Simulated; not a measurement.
Input file for the program:

Input:
```yaml
crystal:
  lattice:
    - [5.6871865275, 0.0, 0.0]
    - [0.0, 7.8906244033, 0.0]
    - [0.0, 0.0, 5.5060002936]
  atoms:
    - { symbol: Ca, position: [0.0550438366, 0.25, 0.9847970517] }
    - { symbol: Ca, position: [0.9449561634, 0.75, 0.0152029483] }
    - { symbol: Ca, position: [0.4449561634, 0.75, 0.4847970517] }
    - { symbol: Ca, position: [0.5550438366, 0.25, 0.5152029483] }
    - { symbol: Sn, position: [0.5, 0.5, 0.0] }
    - { symbol: Sn, position: [0.0, 0.5, 0.5] }
    - { symbol: Sn, position: [0.0, 0.0, 0.5] }
    - { symbol: Sn, position: [0.5, 0.0, 0.0] }
    - { symbol: O, position: [0.2997871581, 0.4432656351, 0.6964745843] }
    - { symbol: O, position: [0.7002128419, 0.5567343649, 0.3035254157] }
    - { symbol: O, position: [0.2002128419, 0.5567343649, 0.1964745843] }
    - { symbol: O, position: [0.7997871581, 0.4432656351, 0.8035254157] }
    - { symbol: O, position: [0.7997871581, 0.0567343649, 0.8035254157] }
    - { symbol: O, position: [0.2002128419, 0.9432656351, 0.1964745843] }
    - { symbol: O, position: [0.7002128419, 0.9432656351, 0.3035254157] }
    - { symbol: O, position: [0.2997871581, 0.0567343649, 0.6964745843] }
    - { symbol: O, position: [0.4577868329, 0.25, 0.1080975656] }
    - { symbol: O, position: [0.5422131671, 0.75, 0.8919024344] }
    - { symbol: O, position: [0.0422131671, 0.75, 0.6080975656] }
    - { symbol: O, position: [0.9577868329, 0.25, 0.3919024344] }
kpoints:
  mp_grid: { grid: [5, 4, 5] }
  band_path:
    path:
      - [[0.0, 0.0, 0.0], [0.5, 0.0, 0.0], [0.5, 0.5, 0.0], [0.0, 0.5, 0.0], [0.0, 0.0, 0.0], [0.0, 0.0, 0.5], [0.5, 0.0, 0.5], [0.5, 0.5, 0.5], [0.0, 0.5, 0.5], [0.0, 0.0, 0.5]]  # Γ-X-S-Y-Γ-Z-U-R-T-Z
      - [[0.5, 0.0, 0.0], [0.5, 0.0, 0.5]]  # X-U
      - [[0.0, 0.5, 0.0], [0.0, 0.5, 0.5]]  # Y-T
      - [[0.5, 0.5, 0.0], [0.5, 0.5, 0.5]]  # S-R
      - [VBM, CBM]
    npoints: 5
basis: { xc_grid: 2 }
hamiltonian:
  xc: pbesol
  pseudopotentials: { kind: paw }
scf:
  n_extra_bands: 40
  convergence: { dr2_threshold: 0.0000000001 }
  occupations: { method: fixed }
checkpoint: { write: static.run }
output:
  forces: true
  stress: true
  eigenvalues: true
  cutoff_correction: 700 eV
  dos:
    e_range: [-15.0, 12.0]
    de: 0.05
    nscf_kmesh: { grid: [8, 6, 8] }
    projected: { site_lists: { cell: [Ca, O, Sn] } }
```

Output (shortened):

```
Pseudopotential: Ca, paw, valence charge 10
Pseudopotential: Sn, paw, valence charge 14
Pseudopotential: O, paw, valence charge 6
Functional definition: PBEsol
Crystal: 20 atoms, lattice volume = 247.084 Å³
Basis set: ecut = 420 eV, 4827 PW (Γ), exchange–correlation on 80×108×80 points (8 copies of the dense FFT grid, shifted against one another)
Bands: 124, of which v1, the nominal top of the filled ones, is band 84 counted from 1 (83 counted from 0)
Symmetry: 8 space group operations
Space group: Pnma (ITA 62), of the structure as read, at distance tolerance 6.3e-5 Å
k-points: 27 of 100
SCF iter   1: F=—  HF=-37720.373645 eV  |F-HF|=—  |Δ(HF+E_count)|=         —  Δρ=1.58e-2  dr2=4.94e-1  ethr=1.77e-3  ⟨swp⟩=4.7  Hψ=11503  notcnv=0  defer=1023
preconditioner: auto → Resta (q_TF=auto, 2.558 Å⁻¹)
SCF iter   2: F=—  HF=-37720.240371 eV  |F-HF|=—  |Δ(HF+E_count)|=   1.33e-1  Δρ=3.25e-3  dr2=1.25e-2  ethr=2.94e-4  ⟨swp⟩=2.0  Hψ=4806  notcnv=0  defer=1026
SCF iter   3: F=—  HF=-37720.237674 eV  |F-HF|=—  |Δ(HF+E_count)|=   2.70e-3  Δρ=1.21e-3  dr2=2.07e-3  ethr=7.42e-6  ⟨swp⟩=3.3  Hψ=5142  notcnv=0  defer=1026
SCF iter   4: F=—  HF=-37720.237568 eV  |F-HF|=—  |Δ(HF+E_count)|=   1.06e-4  Δρ=2.74e-4  dr2=1.49e-4  ethr=1.23e-6  ⟨swp⟩=2.0  Hψ=4593  notcnv=0  defer=1026
SCF iter   5: F=—  HF=-37720.237598 eV  |F-HF|=—  |Δ(HF+E_count)|=   2.96e-5  Δρ=4.92e-5  dr2=4.63e-6  ethr=8.87e-8  ⟨swp⟩=2.7  Hψ=4447  notcnv=0  defer=1000
SCF iter   6: F=—  HF=-37720.237437 eV  |F-HF|=—  |Δ(HF+E_count)|=   1.61e-4  Δρ=4.31e-5  dr2=3.83e-6  ethr=2.75e-9  ⟨swp⟩=2.0  Hψ=3935  notcnv=0  defer=987
SCF iter   7: F=—  HF=-37720.237436 eV  |F-HF|=—  |Δ(HF+E_count)|=   5.82e-7  Δρ=6.37e-6  dr2=9.85e-8  ethr=2.28e-9  ⟨swp⟩=2.0  Hψ=3544  notcnv=0  defer=988
SCF iter   8: F=—  HF=-37720.237436 eV  |F-HF|=—  |Δ(HF+E_count)|=   4.43e-8  Δρ=1.24e-6  dr2=2.65e-9  ethr=5.86e-11  ⟨swp⟩=2.0  Hψ=3648  notcnv=0  defer=987
SCF iter  10: F=-37720.237436 eV  HF=-37720.237436 eV  |F-HF|=1.46e-11  |Δ(HF+E_count)|=  9.46e-11  Δρ=4.58e-8  dr2=6.17e-12  ethr=1.00e-12  ⟨swp⟩=15.5  Hψ=23507  notcnv=0
SCF 1 converged in 10 iterations: F = -37720.237436 eV  dr2 = 6.17e-12
NSCF: frozen V_eff on 64 k-points
NSCF: frozen V_eff on 64 k-points
NSCF: frozen V_eff on 64 k-points
NSCF: frozen V_eff on 64 k-points
NSCF: frozen V_eff on 5 k-points
NSCF: frozen V_eff on 14 k-points
NSCF: frozen V_eff on 14 k-points
NSCF: frozen V_eff on 7 k-points
NSCF: frozen V_eff on 7 k-points
NSCF: frozen V_eff on 70 k-points
NSCF: frozen V_eff on 100 k-points
SCF converged after 10 iterations
Free energy (F): -37720.237436 eV
Harris-Foulkes:  -37720.237436 eV  (|F-HF|=1.46e-11)
Internal energy: -37720.237436 eV  (E = F + TS)
E sigma→0 (E₀):  -37720.237436 eV
Estimated correction to a cutoff of 700 eV: -0.106485 eV
Fermi energy:    8.562029 eV
--- Per-component energies (eV) ---
  E_band       = -591.009569
  E_kinetic    = 3981.331381
  E_local      = -9089.210189  (includes V_loc(G=0)·N_el)
  E_nonlocal   = 728.473813
  E_hartree    = 4078.359704
  E_xc         = -2931.845900
  E_vxc        = -2191.662718  (∫ρ·V_xc dr)
  E_paw        = -21481.551167  (= ΣΔE_a)
  E_vpaw       = -2176.690679  (= ΣTr[D̂ρ^β])
  E_aug_tail   = 0.029407  (compensation charges beyond the density's cutoff)
  E_ewald      = -13007.862477
  E_core_change = 2.037991  (= ΣΔE_core)
  E_smearing   =  0.000000  (= −TS)
  E_closure    =  0.000000  (closes the sum)
  Σ components = -37720.237436   (vs F -37720.237436, Δ=0.00e0)
  [band-id]    e_kinetic+e_local+e_nonlocal+2·e_hartree+e_vxc+e_vpaw+e_augmentation_tail = -591.009576   (vs E_band -591.009569, Δ=-7.03e-6)
--- Forces (eV/Å), atoms counted from 1 ---
  atom   1  Ca     0.00019726     0.00000000     0.00054633
  atom   2  Ca    -0.00019726     0.00000000    -0.00054633
  atom   3  Ca    -0.00019726     0.00000000     0.00054633
  atom   4  Ca     0.00019726     0.00000000    -0.00054633
  atom   5  Sn     0.00000000     0.00000000     0.00000000
  atom   6  Sn     0.00000000     0.00000000     0.00000000
  atom   7  Sn     0.00000000     0.00000000     0.00000000
  atom   8  Sn     0.00000000     0.00000000     0.00000000
  atom   9  O      0.00000183     0.00010960    -0.00003208
  atom  10  O     -0.00000183    -0.00010960     0.00003208
  atom  11  O     -0.00000183    -0.00010960    -0.00003208
  atom  12  O      0.00000183     0.00010960     0.00003208
  atom  13  O      0.00000183    -0.00010960     0.00003208
  atom  14  O     -0.00000183     0.00010960    -0.00003208
  atom  15  O     -0.00000183     0.00010960     0.00003208
  atom  16  O      0.00000183    -0.00010960    -0.00003208
  atom  17  O     -0.00018228     0.00000000     0.00015949
  atom  18  O      0.00018228     0.00000000    -0.00015949
  atom  19  O      0.00018228     0.00000000     0.00015949
  atom  20  O     -0.00018228     0.00000000    -0.00015949
  max |Σ_I F_I| component: 1.61e-18 eV/Å
--- Stress (GPa, compression-positive) ---
       -0.005052       0.000000       0.000000
        0.000000      -0.001368       0.000000
        0.000000       0.000000      -0.004340
  P = ⅓ Tr σ = -0.0036 GPa (-0.036 kbar)
--- Band table (eV; the first three rows and the last of 27) ---
  k-point 0: bands = ["-28.4885", "-28.4825", "-28.4730", "-28.4680", "-11.5349", "-11.5151", "-11.4753", "-11.3555", "-11.2143", "-10.8594", "-10.8551", "-10.8529", "-10.7055", "-10.7002", "-10.6987", "-10.6709", "-10.6658", "-10.6506", "-10.6456", …
  k-point 1: bands = ["-28.4871", "-28.4813", "-28.4742", "-28.4693", "-11.5090", "-11.4723", "-11.4274", "-11.3611", "-11.1764", "-10.9523", "-10.9283", "-10.8830", "-10.6974", "-10.6954", "-10.6920", "-10.6693", "-10.6692", "-10.6489", "-10.6468", …
  k-point 2: bands = ["-28.4834", "-28.4799", "-28.4758", "-28.4726", "-11.4509", "-11.4051", "-11.3282", "-11.2929", "-11.1468", "-11.1063", "-11.0777", "-10.9672", "-10.6884", "-10.6787", "-10.6765", "-10.6724", "-10.6635", "-10.6554", "-10.6454", …
  k-point 26: bands = ["-28.4788", "-28.4788", "-28.4769", "-28.4769", "-11.3829", "-11.3829", "-11.3424", "-11.3424", "-11.1186", "-11.1186", "-11.0754", "-11.0754", "-10.6778", "-10.6778", "-10.6737", "-10.6737", "-10.6514", "-10.6514", "-10.6487", …
```

Cost: roughly 8 core-minutes on shared cores.

The first step of the workflow began from a Materials Project structure, measured or hypothetical; the Crystallography Open Database files this formula in space group No. 62, but the cells were not matched. Its standing as an ambient phase is unchecked. The cell was relaxed with PBEsol under the symmetry of its start; whether a distortion lowers the energy is not shown. Scalar-relativistic: spin–orbit coupling is off unless named, which matters more the heavier the elements.

Potentials: the later of the program's two PAW sets.

The program is a plane-wave DFT code.
